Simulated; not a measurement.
The cell whose phonons are given is a generated cell of Te: the first start was made by placing the elements on the sites of a structure type, and the end was not matched to a known phase here, so it may be hypothetical. Known forms of Te include space group No. 152.

Phonons of a relaxed structure of Te by density-functional perturbation theory (low response-accuracy setting, no LO–TO term) at Γ and zone-boundary points with q components 0 or ½ of the primitive reciprocal vectors. These are PBEsol (plane waves to 420 eV, PAW, scalar-relativistic) values and carry that method's errors. Γ-centred k-mesh 14×14×12, Fermi–Dirac smearing 0.05 eV. The values are rounded to 5 cm⁻¹; in metals and narrow-gap cells they move by 10 % and more with mesh and smearing.

```
Te
1.0
    2.03533    -3.58010     0.00000
    2.03533     3.58010     0.00000
    0.00000     0.00000     4.28120
Te
2
Direct
  0.63808   0.36192   0.25000
  0.36192   0.63808   0.75000
```

Space group Cmcm (No. 63).

| q | wavenumbers (cm⁻¹; i marks imaginary) |
|---|---|
| Γ | 0 (×3), 55, 115, 135 |
| S (½, 0, 0) | 30, 55, 60, 70, 90, 130 |
| Y (½, ½, 0) | 35i, 10i, 65, 85, 95, 145 |
| Z (0, 0, ½) | 35 (×2), 75 (×2), 135 (×2) |

Question: What do these wavenumbers say about the structure?

Answer: Weak imaginary modes at Y (½, ½, 0) (35i cm⁻¹); so soft a mode may come from the coarse k-mesh, and no lower structure confirms it here.

Question: The atoms are displaced along the most unstable mode at Y (½, ½, 0) (largest move 0.15 Å) and cell and atoms are relaxed. What results?

Answer: The pattern moves Te by 1.00 (largest amplitude of each element, relative to the largest of all) and lowers the symmetry to Pbcm (No. 57) in a cell of 4 atoms. On relaxation it ends in Pbcm (No. 57), which differs from the parent in cell or symmetry but not in energy within the accuracy of the k-meshes; volume +1.4 %.

```cif
data_Te4
_chemical_formula_sum 'Te4'
_space_group_name_H-M_alt 'Pbcm'
_space_group_IT_number 57
_space_group_name_Hall '-P 2c 2b'
_cell_length_a 4.12485
_cell_length_b 7.21596
_cell_length_c 4.25189
_cell_angle_alpha 90.000
_cell_angle_beta 90.000
_cell_angle_gamma 90.000
loop_
_space_group_symop_operation_xyz
  'x, y, z'
  '-x, -y, -z'
  '-x, -y, z+1/2'
  'x, y, -z+1/2'
  'x, -y+1/2, -z'
  '-x, y+1/2, z'
  '-x, y+1/2, -z+1/2'
  'x, -y+1/2, z+1/2'
loop_
_atom_site_label
_atom_site_type_symbol
_atom_site_symmetry_multiplicity
_atom_site_Wyckoff_symbol
_atom_site_fract_x
_atom_site_fract_y
_atom_site_fract_z
_atom_site_occupancy
Te1 Te 4 d 0.71617 0.38852 0.25000 1
```

No spin polarisation in the result.
